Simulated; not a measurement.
A run. Input:

Input:
```yaml
crystal:
  lattice:
    - [4.4441997333, 0.0, 0.0]
    - [0.0, 4.4441997333, 0.0]
    - [0.0, 0.0, 2.9215909914]
  atoms:
    - { symbol: Cr, position: [0.0, 0.0, 0.0], spin: 2.12 }
    - { symbol: Cr, position: [0.5, 0.5, 0.5], spin: 2.12 }
    - { symbol: O, position: [0.3036577108, 0.3036577108, 0.0], spin: -0.08 }
    - { symbol: O, position: [0.1963422892, 0.8036577108, 0.5], spin: -0.08 }
    - { symbol: O, position: [0.6963422892, 0.6963422892, 0.0], spin: -0.08 }
    - { symbol: O, position: [0.8036577108, 0.1963422892, 0.5], spin: -0.08 }
kpoints:
  mp_grid: { grid: [9, 9, 14] }
  band_path:
    path:
      - [[0.0, 0.0, 0.0], [0.0, 0.5, 0.0], [0.5, 0.5, 0.0], [0.0, 0.0, 0.0], [0.0, 0.0, 0.5], [0.0, 0.5, 0.5], [0.5, 0.5, 0.5], [0.0, 0.0, 0.5]]  # Γ-X-M-Γ-Z-R-A-Z
      - [[0.0, 0.5, 0.0], [0.0, 0.5, 0.5]]  # X-R
      - [[0.5, 0.5, 0.0], [0.5, 0.5, 0.5]]  # M-A
    npoints: 12
basis: { xc_grid: 2 }
hamiltonian:
  xc: pbe
  pseudopotentials: { kind: paw }
magnetization: { spin_polarized: true }
scf:
  n_extra_bands: 15
  convergence: { dr2_threshold: 0.0000000001 }
  occupations: { method: gaussian, width: 0.05 }
checkpoint: { write: metal.run }
output:
  forces: true
  stress: true
  eigenvalues: true
  cutoff_correction: 700 eV
  dos:
    e_range: [-15.0, 12.0]
    de: 0.05
    nscf_kmesh: { grid: [14, 14, 21] }
    projected: { site_lists: { cell: [Cr, O] } }
```

Output (shortened):

```
Pseudopotential: Cr, paw, valence charge 14
Pseudopotential: O, paw, valence charge 6
Functional definition: PBE
Crystal: 6 atoms, lattice volume = 57.704 Å³
Basis set: ecut = 420 eV, 1145 PW (Γ), exchange–correlation on 60×60×40 points (8 copies of the dense FFT grid, shifted against one another)
Bands: 41, of which v1, the nominal top of the filled ones, is band 26 counted from 1 (25 counted from 0)
Symmetry: 16 space group operations
Space group: P42/mnm (ITA 136), of the structure as read, at distance tolerance 3.9e-5 Å
k-points: 120 of 1134
Starting moments: Σ|m| = 4.56 μB on 6 of 6 sites
iter 1 solved again at ethr=1.44e-3 eV; its pass at ethr=3.10e-3 eV (dr2=7.51e-1 eV) is discarded
SCF iter   1: F=—  HF=-9020.665136 eV  |F-HF|=—  |Δ(HF+E_count)|=         —  Δρ=4.77e-2 (↑4.77e-2 ↓3.00e-2)  dr2=7.58e-1  dr2_m=4.67e-1  M=4.000 μB ∫|m|=4.425 μB  β_m=0.30  ethr=1.44e-3  ⟨swp⟩=1.6  Hψ=46402  notcnv=0
Mixer restart at iter 1: flushing history
preconditioner: auto → Kerker (q_TF=auto, 2.681 Å⁻¹)
spin=Collinear: Kerker preconditioning applied to the charge; magnetization (m = ρ↑ − ρ↓) channel mixes plain (no charge-response kernel on spin).
SCF iter   2: F=—  HF=-9022.225043 eV  |F-HF|=—  |Δ(HF+E_count)|=    1.56e0  Δρ=2.85e-2 (↑2.85e-2 ↓2.56e-2)  dr2=2.65e-1  dr2_m=2.50e-1  M=4.000 μB ∫|m|=4.473 μB  β_m=0.55  ethr=1.44e-3  ⟨swp⟩=2.0  Hψ=13420  notcnv=0
SCF iter   3: F=—  HF=-9025.392097 eV  |F-HF|=—  |Δ(HF+E_count)|=         —  Δρ=1.80e-2 (↑1.54e-2 ↓1.80e-2)  dr2=3.03e-1  dr2_m=6.80e-2  M=4.000 μB ∫|m|=4.532 μB  β_m=1.00  ethr=5.09e-4  ⟨swp⟩=2.9  Hψ=18683  notcnv=0  defer=831
Mixer restart at iter 3: flushing history
SCF iter   4: F=—  HF=-9026.726064 eV  |F-HF|=—  |Δ(HF+E_count)|=    1.33e0  Δρ=1.62e-2 (↑1.46e-2 ↓1.62e-2)  dr2=6.04e-1  dr2_m=1.06e-3  M=4.000 μB ∫|m|=4.556 μB  β_m=0.55  ethr=9.62e-5  ⟨swp⟩=2.8  Hψ=19377  notcnv=0  defer=975
SCF iter   5: F=—  HF=-9026.808492 eV  |F-HF|=—  |Δ(HF+E_count)|=   8.24e-2  Δρ=8.40e-3 (↑5.98e-3 ↓8.40e-3)  dr2=1.04e-1  dr2_m=4.39e-3  M=4.000 μB ∫|m|=4.613 μB  β_m=0.69  ethr=9.62e-5  ⟨swp⟩=2.4  Hψ=19448  notcnv=0  defer=1863
SCF iter   6: F=—  HF=-9026.792749 eV  |F-HF|=—  |Δ(HF+E_count)|=   1.57e-2  Δρ=2.77e-3 (↑2.37e-3 ↓2.77e-3)  dr2=9.51e-3  dr2_m=4.06e-4  M=4.000 μB ∫|m|=4.639 μB  β_m=0.78  ethr=9.62e-5  ⟨swp⟩=2.1  Hψ=14948  notcnv=0  defer=2049
SCF iter   7: F=—  HF=-9026.795553 eV  |F-HF|=—  |Δ(HF+E_count)|=   2.80e-3  Δρ=2.14e-3 (↑2.14e-3 ↓1.09e-3)  dr2=4.73e-3  dr2_m=1.73e-4  M=4.000 μB ∫|m|=4.664 μB  β_m=0.89  ethr=1.83e-5  ⟨swp⟩=2.6  Hψ=17354  notcnv=0  defer=2051
SCF iter   8: F=—  HF=-9026.797382 eV  |F-HF|=—  |Δ(HF+E_count)|=   1.83e-3  Δρ=5.09e-4 (↑5.09e-4 ↓4.05e-4)  dr2=4.31e-4  dr2_m=2.63e-6  M=4.000 μB ∫|m|=4.660 μB  β_m=0.95  ethr=9.10e-6  ⟨swp⟩=2.8  Hψ=16643  notcnv=0  defer=2051
SCF iter  15: F=-9026.797854 eV  HF=-9026.797854 eV  |F-HF|=5.28e-11  |Δ(HF+E_count)|=  2.36e-11  Δρ=1.72e-7 (↑1.72e-7 ↓1.34e-7)  dr2=5.67e-11  dr2_m=2.48e-13  M=4.000 μB ∫|m|=4.658 μB  ethr=1.00e-12  ⟨swp⟩=7.1  Hψ=41282  notcnv=0
SCF 1 converged in 15 iterations: F = -9026.797854 eV  dr2 = 5.67e-11
NSCF: frozen V_eff on 111 k-points
NSCF: frozen V_eff on 396 k-points
SCF converged after 15 iterations
Magnetization: 4.0000 μB (28.0000 up, 24.0000 down)
Absolute magnetization: 4.6582 μB (∫|ρ↑−ρ↓|, with the PAW one-centre terms)
Spin contamination: 0.1179 ħ² per cell (⟨S²⟩ above its minimum at these occupations)
Per-site moments (μB) at R_I (Å): [(1.750248818316829, 0.7872575482496702), (1.750248818316828, 0.7872575482496704), (-0.06884897255648942, 0.7872575482496702), (-0.06884897255648942, 0.7872575482496704), (-0.06884897255648954, 0.7872575482496704), …
Free energy (F): -9026.797854 eV
Harris-Foulkes:  -9026.797854 eV  (|F-HF|=5.28e-11)
Internal energy: -9026.796527 eV  (E = F + TS)
E sigma→0 (E₀):  -9026.797190 eV
Entropy (-TS):   -0.001326 eV (-0.221 meV/atom)
Estimated correction to a cutoff of 700 eV: -0.031373 eV
Fermi energy:    10.559997 eV
--- Per-component energies (eV) ---
  E_band       = -513.438724
  E_kinetic    = 1375.961955
  E_local      = -4447.694617  (includes V_loc(G=0)·N_el)
  E_nonlocal   = 345.577482
  E_hartree    = 1776.015708
  E_xc         = -571.520059
  E_vxc        = -729.021956  (∫ρ·V_xc dr)
  E_paw        = -3016.656434  (= ΣΔE_a)
  E_vpaw       = -610.304301  (= ΣTr[D̂ρ^β])
  E_aug_tail   = 0.010988  (compensation charges beyond the density's cutoff)
  E_ewald      = -4488.491549
  E_smearing   = -0.001326  (= −TS)
  E_closure    = 0.000000  (closes the sum)
  Σ components = -9026.797854   (vs F -9026.797854, Δ=0.00e0)
  [band-id]    e_kinetic+e_local+e_nonlocal+2·e_hartree+e_vxc+e_vpaw+e_augmentation_tail = -513.439034   (vs E_band -513.438724, Δ=-3.10e-4)
--- Forces (eV/Å), atoms counted from 1 ---
  atom   1  Cr     0.00000000     0.00000000     0.00000000
  atom   2  Cr     0.00000000     0.00000000     0.00000000
  atom   3  O     -0.00036915    -0.00036915     0.00000000
  atom   4  O      0.00036915    -0.00036915     0.00000000
  atom   5  O      0.00036915     0.00036915     0.00000000
  atom   6  O     -0.00036915     0.00036915     0.00000000
  max |Σ_I F_I| component: 1.73e-18 eV/Å
--- Stress (GPa, compression-positive) ---
        0.018270       0.000000       0.000000
        0.000000       0.018270       0.000000
        0.000000       0.000000      -0.013294
  P = ⅓ Tr σ = 0.0077 GPa (0.077 kbar)
--- Band table (eV; the first three rows and the last of 240) ---
  k-point 0 ↑: bands = ["-62.8913", "-62.8862", "-34.2834", "-34.2834", "-34.1635", "-34.1635", "-34.0955", "-34.0815", "-9.1552", "-7.4927", "-7.0387", "-7.0387", "2.9896", "3.6562", "4.1920", "5.2643", "5.2643", "6.7211", "6.7211", "7.1550", "8.8878", …
  k-point 1 ↑: bands = ["-62.8906", "-62.8856", "-34.2826", "-34.2826", "-34.1624", "-34.1624", "-34.1032", "-34.0897", "-9.1063", "-7.4754", "-7.0507", "-7.0507", "3.0590", "3.7043", "4.2509", "5.2018", "5.2018", "6.8317", "6.8317", "6.9559", "8.3816", …
  k-point 2 ↑: bands = ["-62.8886", "-62.8840", "-34.2803", "-34.2803", "-34.1593", "-34.1593", "-34.1250", "-34.1125", "-8.9645", "-7.4305", "-7.0845", "-7.0845", "3.2597", "3.8402", "4.4261", "5.0806", "5.0806", "6.4765", "7.0872", "7.0872", "7.7314", …
  k-point 119 ↓: bands = ["-60.6088", "-60.6088", "-32.2550", "-32.2548", "-31.8940", "-31.8916", "-31.8887", "-31.8864", "-7.5628", "-7.5327", "-7.4907", "-7.4610", "4.2917", "4.3990", "4.5367", "4.5998", "5.8574", "5.9248", "6.6634", "6.6812", "8.1633", …
```

Cost: around 110 core-seconds (rough) on shared cores.

Space group P4_2/mnm (rutile). Symmetry was held in the PBE relaxation. Magnetic state: ferromagnetic, chosen from 5 collinear starts compared on coarse meshes (ties went to the first, and starts can fall back to one state), not a proven ground state. Textbook magnetic order: ferromagnetic. No Hubbard U is applied. The compound may be a true metal, but semilocal functionals without U, or a wrong spin order, can also close a gap.

Potentials: the later of the program's two PAW sets.

The program is a plane-wave DFT code.
